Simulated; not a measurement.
Data:

ZnO:
```
CELL_PARAMETERS angstrom
      0.00000     2.30905     2.30905
      2.30905     0.00000     2.30905
      2.30905     2.30905     0.00000
ATOMIC_POSITIONS crystal
  Zn 0.00000 0.00000 0.00000
  O  0.25000 0.25000 0.25000
```

This is the PBE-relaxed structure.

Q: All from plane-wave PAW PBE, unless another level is named. Estimate the hole effective mass, band 2 of 3 at the edge.

A: 1.5 along [100], 1.5 along [110], 2.9 along [111] (mₑ).

Q: Give the weight of the conduction-edge state by species (Voronoi cells).

A: Zn 58 %, O 42 %.

Q: What about the valence-band maximum?

A: at Γ.

Q: And the weight of the valence-edge state by species (Voronoi cells)?

A: O 71 %, Zn 29 %.

Space group F-43m (zinc blende). The first step of the workflow began from a Materials Project structure, measured or hypothetical; the Crystallography Open Database files this formula in space group No. 216, but the cells were not matched. It is not the phase usual at ambient conditions (space group No. 186). The PBE relaxation kept the symmetry of its start; whether a distortion lowers the energy is not shown.

Potentials: the later of the program's two PAW sets.

Edges and masses are those of Kohn–Sham bands, whose gap is no quasiparticle gap.
